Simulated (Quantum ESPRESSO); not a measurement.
Field gradients of BaHCl from the PAW reconstruction of the field gradient on a scalar-relativistic PBE ground state (a modified build of Quantum ESPRESSO, JTH datasets), 30 Ha, k-mesh 5×5×3 through Γ:

```yaml
crystal:
  lattice:
    - [4.42150, 0.00000, 0.00000]
    - [0.00000, 4.42150, 0.00000]
    - [0.00000, 0.00000, 7.26852]
  atoms:
    - { symbol: Ba, position: [0.00000, 0.50000, 0.78632] }
    - { symbol: Ba, position: [0.50000, 0.00000, 0.21368] }
    - { symbol: H, position: [0.50000, 0.50000, 0.00000] }
    - { symbol: H, position: [0.00000, 0.00000, 0.00000] }
    - { symbol: Cl, position: [0.50000, 0.00000, 0.65365] }
    - { symbol: Cl, position: [0.00000, 0.50000, 0.34635] }
```
The cell was made here from a computed Materials Project entry: Ba1 and its equivalents moved by 0.04 Å along (0.00, 0.00, -1.00), space group kept. The parent is BaHCl in P4/nmm; whether this form has been observed was not checked. Stability against distortions was not tested.

Vzz is the sum of three terms, each taken along its main axis: the smooth valence density, the ions (nucleus and frozen core) with the augmentation charges of all other spheres, and the all-electron minus smooth density in the atom's own sphere. The split hangs on the datasets.  Cores are frozen. Against all-electron runs on small test molecules, this scheme's |Vzz| missed by −3 to −9 % on Cl. Ba had no test against all-electron runs. Spin–orbit coupling is left out, a limit on Ba.

```
site             smooth valence density  ions and other spheres  own sphere  Vzz (a.u.)
---------------  ----------------------  ----------------------  ----------  ----------
Ba (atoms 1, 2)                   0.009                  -0.010  (withheld)  (withheld)
Cl (atoms 5, 6)                   0.008                  -0.016  (withheld)  (withheld)
```

### Question
Fill in the missing entries.

### Answer

- Ba (atoms 1, 2), own sphere: -0.079
- Ba (atoms 1, 2), Vzz (a.u.): -0.080
- Cl (atoms 5, 6), own sphere: -0.117
- Cl (atoms 5, 6), Vzz (a.u.): -0.125
